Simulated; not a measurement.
SiO$_{2}$ (rutile, P4_2/mnm) at seven volumes, PBE in a plane-wave PAW code, shape and atoms relaxed at each. One row is withheld.

```csv
V (Å³/atom),P (GPa),gap on the k-mesh (eV)
7.320,?,?
7.561,19.06,6.01
7.802,8.63,5.51
8.044,0.00,5.05
8.285,-6.98,4.65
8.526,-12.43,4.31
8.768,-16.42,4.04
```

Q: Fit the shown pressures and predict the withheld one.

A: P = (3/2)B₀(x^(7/2) − x^(5/2))[1 + (3/4)(B′ − 4)(x − 1)] with x = (V₀/V)^(2/3). Least squares on the six rows gives V₀ = 8.042 Å³/atom, B₀ = 254 GPa, B′ = 6.52. At V = 7.320, x = 1.0647 and P = 32.37 GPa. The run itself gave 31.52 GPa.

Q: Do the same for the gap.

A: A parabola in y = ln(V/V₀) gives E_g = 5.05 + (-14.0)y + (26)y² eV; at y = -0.0941 that is 6.60 eV. The run gave 6.57 eV.

This is a known high-pressure phase of the composition, computed here at zero temperature, under both compression and tension. The PBE relaxation kept the symmetry of its start; its stability against distortions is not shown here.

Potentials: the earlier of the program's two PAW sets.
